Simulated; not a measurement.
hypothetical WSe2 (fluorite type, space group Fm-3m)

```xyz
3
Lattice="0.0000 3.1311 3.1311 3.1311 0.0000 3.1311 3.1311 3.1311 0.0000" Properties=species:S:1:pos:R:3 pbc="T T T"
W      0.0000     0.0000     0.0000
Se     1.5655     1.5655     1.5655
Se     4.6966     4.6966     4.6966
```

The volume is varied about the relaxed value V₀ at fixed cell shape. Symmetry pins the atoms to their sites.

Level of theory: r2SCAN (plane waves to 500 eV, PAW, scalar-relativistic). k mesh 13×13×13 (Γ-centred), Fermi-Dirac smearing 0.05 eV. Energies are smeared free energies. Stress and pressure are positive under compression. Relaxed WSe2 ends ferromagnetic. Spin-orbit coupling is left out, though W is heavy. WSe2 was placed on the fluorite prototype; in this space group it isn't among the measured cells at hand, so it is a hypothetical phase, unless it forms under other conditions; the measured ambient cells at hand have space group No. 194. WSe2 was relaxed with its symmetry unable to fall. Other magnetic orders were not checked, so this need not be the ground state. ΔE is measured from the relaxed starting cell.

```
V (Å³/cell)  ΔE (eV/atom)  P (GPa)  moment (μB/cell)
-----------  ------------  -------  ----------------
57.71               0.029      8.2              1.84
58.32               0.020      6.6              1.84
58.94               0.012      5.1              1.85
59.55               0.007      3.7              1.86
60.16               0.003      2.4              1.87
60.78               0.001      1.2              1.89
61.39               0.000      0.0              1.90
62.01               0.001     -1.1              1.91
62.62               0.003     -2.1              1.92
63.23               0.006     -3.1              1.93
63.85               0.011     -4.1              1.93
64.46               0.017     -5.0              1.94
65.08               0.023     -5.8              1.94
```

Summary:

| Quantity | Value |
|---|---|
| Pressure at the smallest volume | 8.2 GPa |
| Energy cost of the largest compression | 29 meV/atom |
| Energy cost of the largest expansion | 23 meV/atom |
| Bulk modulus B₀ (third-order Birch-Murnaghan fit) | 114 GPa |
| Pressure derivative B₀′ (fit) | 4.7 |
| Equilibrium volume of the fit | 20.46 Å³/atom |
| Pressure for 5 % compression (fit) | 6.6 GPa |

(A scan under strain: stresses follow from slopes of the energy per volume, elastic moduli from its curvatures.)
